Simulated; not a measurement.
## Calculated with an electronic-structure code: CaCrF₆, relaxation

input.yaml:

```yaml
crystal:
  lattice:
    - [2.704239, 4.678439, 0.002373]
    - [-2.713595, 4.683841, 0.007592]
    - [-0.001496, -3.115673, 4.782487]
  atoms:
    - { symbol: Cr, position: [0.005689, 0.993477, 0.957577] }
    - { symbol: Ca, position: [0.485607, 0.538769, 0.48262] }
    - { symbol: F, position: [0.211467, 0.59647, 0.753477] }
    - { symbol: F, position: [0.942067, 0.21939, 0.799276] }
    - { symbol: F, position: [0.627412, 0.955482, 0.786934] }
    - { symbol: F, position: [0.782292, 0.349954, 0.205487] }
    - { symbol: F, position: [0.115966, 0.7985, 0.273284] }
    - { symbol: F, position: [0.377069, 0.095267, 0.265221] }
kpoints:
  mp_grid: { grid: [4, 4, 4], shift: [0.0, 0.0, 0.5] }
magnetization:
  spin_polarized: true
scf:
  occupations: { method: gaussian, width: 0.0151 }
  lower_state_search: "off"
hamiltonian:
  pseudopotentials: { kind: paw }
  xc: pbe
  hubbard:
    projectors: all-electron-ortho-atomic
    sites: [{ species: Cr, l: d, u_eff: 6.9 }]
basis:
  ecutwfc: 420
  fft_grid_basis: typed
relax:
  max_steps: 60
  cell: { p_target: 0.0 }
  f_tol: 0.03
output:
  forces: true
  stress: true
  eigenvalues: true
  bader: false
  populations: true
  elf: true
  write_potential: true
  volumetric_format: npy
  dos:
    e_range: [-12, 8]
    de: 0.05
    projected: { site_lists: { Ca: [Ca], Cr: [Cr], F: [F] } }
checkpoint:
  read: saved_state
```

Run with:

```bash
dft run input.yaml --threads 2 --pin off --max-ram 4096MiB --backend cpu --events-out ev --progress --plain --runs-dir out
```

Origin of the cell: a strained cell with displaced atoms, so it need not be a known compound.

The saved state is a converged single point of the same cell, with its larger moments on Cr1 up.

Steps («new basis» is an SCF on plane waves selected anew at the same cell):

```
step  ΔF (meV/atom)  max force component (eV/Å)  P (GPa)  volume (Å³)  SCF iterations   step was
   1            0.0                       4.680    -2.38       121.38              14   accepted
   2         -129.1                       2.669    -1.98       121.43              19   accepted
   3         -191.4                       1.176     1.53       118.44              32   accepted
   4         -201.3                       0.776     0.64       125.66              21   accepted
   5         -206.0                       0.203     0.05       125.34              17   accepted
   6         -208.4                       0.010     0.09       124.75              17   accepted
   7         -208.4                       0.004     0.01       125.00              11   accepted
   8         -208.3                       0.002     0.00       125.06               8   accepted
   9         -210.5                       0.001     0.30       125.06              14  new basis
  10         -210.1                       0.004     0.09       126.48               7   accepted
  11         -209.4                       0.003    -0.04       127.88               9   accepted
  12         -211.0                       0.003     0.05       127.88              12  new basis
  13         -210.6                       0.003     0.06       128.97               9   accepted
  14         -210.4                       0.003    -0.02       129.29               8   accepted
  15         -211.2                       0.003     0.01       129.29              13  new basis
  16         -211.1                       0.003    -0.01       129.59               9   accepted
  17         -211.2                       0.003    -0.01       129.59               9  new basis
```

Before:

Space group P1 (No. 1); the run's cell has a = 5.404 Å, b = 5.413 Å, c = 5.708 Å, α = 118.10°, β = 118.19°, γ = 60.11°. Shortest distances: Cr–F 1.66 Å, Ca–F 1.98 Å, F–F 2.46 Å.

After:

Space group R-3 (No. 148); the run's cell has a = 5.597 Å, b = 5.597 Å, c = 5.766 Å, α = 119.02°, β = 119.02°, γ = 60.01°. Shortest distances: Cr–F 1.85 Å, Ca–F 2.28 Å, F–F 2.62 Å.

```xyz
8
Lattice="2.7988 4.8469 0.0003 -2.7989 4.8470 0.0003 -0.0002 -3.2308 4.7762" Properties=species:S:1:pos:R:3 pbc="T T T"
Cr   -2.7990    1.6640    4.7908
Ca   -0.0001    3.2794    2.4026
F    -1.3185    1.9626    3.7143
F     1.8002    2.7965    3.7137
F    -0.4814    5.0797    3.7141
F     1.3184    4.5961    1.0910
F    -1.8003    3.7622    1.0915
F     0.4813    1.4790    1.0912
```

```
Free energy lowered by                                  : 211.2 meV/atom
Volume change                                           : 6.77 %
Final pressure                                          : -0.01 GPa
Relaxation steps listed                                 : 17
Site moments at the end (small spheres, which read low) : Cr1 +1.8 μB
Total moment                                            : 2.00 μB
```

Caveats: the magnetic state was chosen at the start cell and may not be the lowest after relaxing.

The run took 7.8 min on 2 threads of Intel(R) Xeon(R) Platinum 8259CL CPU @ 2.50GHz (Skylake/Cascade Lake), with other jobs on the host, peak memory 0.69 GiB, from a saved density.
